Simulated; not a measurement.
Monolayer W2CS2 (M2XT2 MXene (hcp sites)-type, P-3m1 in the vacuum cell, 5 atoms) under equal strain ε along x and y, atoms relaxed, PBE (plane waves, PAW). Strained cells keep size and symmetry, so buckling is not allowed; words on stability below refer to the unstrained layer.

```
ε (%)  tension xx (N/m)
-----  ----------------
-4               -18.58
-2                -8.33
0                  0.00
2                  6.86
4                     ?
```

**Question.** Fit the shown tensions and predict the withheld one.

**Answer.** A parabola gives σ = 0.07 + 380.9ε + (-2119)ε² N/m, whose slope estimates C11 + C12. At ε = 0.04 that is 11.92 N/m. The run itself gave 12.64 N/m.

The layer was typed in or built on a layer type; whether it exists free-standing was not checked. Symmetry was held in the PBE relaxation; whether a distortion lowers the energy is not shown. No spin polarisation was allowed. Spin–orbit coupling is left out wherever it is not named.

Potentials: the later of the program's two PAW sets.
